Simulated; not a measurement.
KF (CsCl type, Pm-3m) under volume change, plane-wave PAW LDA, scaled uniformly.

| V (Å³/atom) | E − E(relaxed) (meV/atom) | P (GPa) | gap on the k-mesh (eV) |
|---|---|---|---|
| 13.336 | 23.7 | 6.29 | 8.08 |
| 13.775 | 9.9 | 3.80 | 7.77 |
| 14.215 | 2.4 | 1.73 | 7.49 |
| 14.655 | 0.0 | 0.00 | 7.22 |
| 15.094 | 2.1 | -1.44 | 6.98 |
| 15.534 | 7.7 | -2.64 | 6.74 |
| 15.974 | 16.4 | -3.64 | 6.52 |

What does a third-order Birch–Murnaghan fit give for V₀, B₀ and B′?

V₀ = 14.66 Å³/atom, B₀ = 52.5 GPa, B′ = 5.0.

How does the gap respond to pressure near equilibrium?

dE_g/d ln V ≈ -8.6 eV, so dE_g/dP = −(dE_g/d ln V)/B₀ ≈ 160 meV/GPa (for the gap sampled on this mesh).

The first step of the workflow began from a Materials Project structure, measured or hypothetical; the Crystallography Open Database copy checked does not list it. It is not the phase usual at ambient conditions (space group No. 225). Symmetry was held in the LDA relaxation; phonons on a q-mesh show no instability.

Potentials: the later of the program's two PAW sets.
